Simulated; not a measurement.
Geometry optimisation: input, command and trajectory.

```yaml
crystal:
  lattice:
    - [0.0, 4.172401, 4.172401]
    - [4.172401, 0.0, 4.172401]
    - [4.172401, 4.172401, 0.0]
  atoms:
    - { symbol: K, position: [0.75, 0.75, 0.75] }
    - { symbol: K, position: [0.25, 0.25, 0.25] }
    - { symbol: Li, position: [0.5, 0.5, 0.5] }
    - { symbol: As, position: [0.0, 0.0, 0.0] }
    - { symbol: F, position: [0.75166, 0.24834, 0.24834] }
    - { symbol: F, position: [0.24834, 0.24834, 0.75166] }
    - { symbol: F, position: [0.24834, 0.75166, 0.75166] }
    - { symbol: F, position: [0.24834, 0.75166, 0.24834] }
    - { symbol: F, position: [0.75166, 0.24834, 0.75166] }
    - { symbol: F, position: [0.75166, 0.75166, 0.24834] }
basis:
  ecutwfc: 420
kpoints:
  mp_grid: { grid: [6, 6, 6] }
hamiltonian:
  xc: pbe
scf:
  occupations: { method: gaussian, width: 0.02 }
output:
  forces: true
  stress: true
  eigenvalues: true
  write_density: true
  write_potential: true
  elf: true
  volumetric_format: npy
relax:
  adjacent_minimum: "off"
  f_tol: 0.005
  max_steps: 80
  cell: { stress_tol: 0.05 }
```

```bash
dft run input.yaml --threads 2 --pin off --max-ram 5120MiB --backend cpu --events-out ev --progress --plain --runs-dir out
```

Method: DFT PBE, scalar-relativistic, plane waves, PAW.

Of 3 frames 3 are shown, positions in Å and forces in eV/Å; the SCF threshold varies from step to step. Steps run on the plane waves of an earlier cell, with a Pulay correction in the pressure. The basis is chosen afresh for the last frame, the zero of the energies, and at times for earlier ones too; energy and pressure step there, also at an unchanged geometry.

```xyz
10
Lattice="0.0000 4.1724 4.1724 4.1724 0.0000 4.1724 4.1724 4.1724 0.0000" Properties=species:S:1:pos:R:3:forces:R:3 pbc="T T T" step=1 free_energy_over_end_meV_per_atom=-0.02 pressure_GPa=0.06
K     6.2586    6.2586    6.2586    0.0000    0.0000    0.0000
K     2.0862    2.0862    2.0862    0.0000    0.0000    0.0000
Li    4.1724    4.1724    4.1724    0.0000    0.0000    0.0000
As    0.0000    0.0000    0.0000    0.0000    0.0000    0.0000
F     2.0723    4.1724    4.1724    0.0119    0.0000    0.0000
F     4.1724    4.1724    2.0723    0.0000    0.0000    0.0119
F     6.2725    4.1724    4.1724   -0.0119    0.0000    0.0000
F     4.1724    2.0723    4.1724    0.0000    0.0119    0.0000
F     4.1724    6.2725    4.1724    0.0000   -0.0119    0.0000
F     4.1724    4.1724    6.2725    0.0000    0.0000   -0.0119
10
Lattice="0.0000 4.1732 4.1732 4.1732 0.0000 4.1732 4.1732 4.1732 0.0000" Properties=species:S:1:pos:R:3:forces:R:3 pbc="T T T" step=2 free_energy_over_end_meV_per_atom=0.00 pressure_GPa=0.01
K     6.2598    6.2598    6.2598    0.0000    0.0000    0.0000
K     2.0866    2.0866    2.0866    0.0000    0.0000    0.0000
Li    4.1732    4.1732    4.1732    0.0000    0.0000    0.0000
As    0.0000    0.0000    0.0000    0.0000    0.0000    0.0000
F     2.0731    4.1732    4.1732    0.0022    0.0000    0.0000
F     4.1732    4.1732    2.0731    0.0000    0.0000    0.0022
F     6.2733    4.1732    4.1732   -0.0022    0.0000    0.0000
F     4.1732    2.0731    4.1732    0.0000    0.0022    0.0000
F     4.1732    6.2733    4.1732    0.0000   -0.0022    0.0000
F     4.1732    4.1732    6.2733    0.0000    0.0000   -0.0022
10
Lattice="0.0000 4.1732 4.1732 4.1732 0.0000 4.1732 4.1732 4.1732 0.0000" Properties=species:S:1:pos:R:3:forces:R:3 pbc="T T T" step=3 free_energy_over_end_meV_per_atom=0.00 pressure_GPa=0.01
K     6.2598    6.2598    6.2598    0.0000    0.0000    0.0000
K     2.0866    2.0866    2.0866    0.0000    0.0000    0.0000
Li    4.1732    4.1732    4.1732    0.0000    0.0000    0.0000
As    0.0000    0.0000    0.0000    0.0000    0.0000    0.0000
F     2.0731    4.1732    4.1732    0.0022    0.0000    0.0000
F     4.1732    4.1732    2.0731    0.0000    0.0000    0.0022
F     6.2733    4.1732    4.1732   -0.0022    0.0000    0.0000
F     4.1732    2.0731    4.1732    0.0000    0.0022    0.0000
F     4.1732    6.2733    4.1732    0.0000   -0.0022    0.0000
F     4.1732    4.1732    6.2733    0.0000    0.0000   -0.0022
```

The run took 19 s on 2 threads of AMD EPYC (Zen 3), with other jobs on the host, peak memory 0.51 GiB.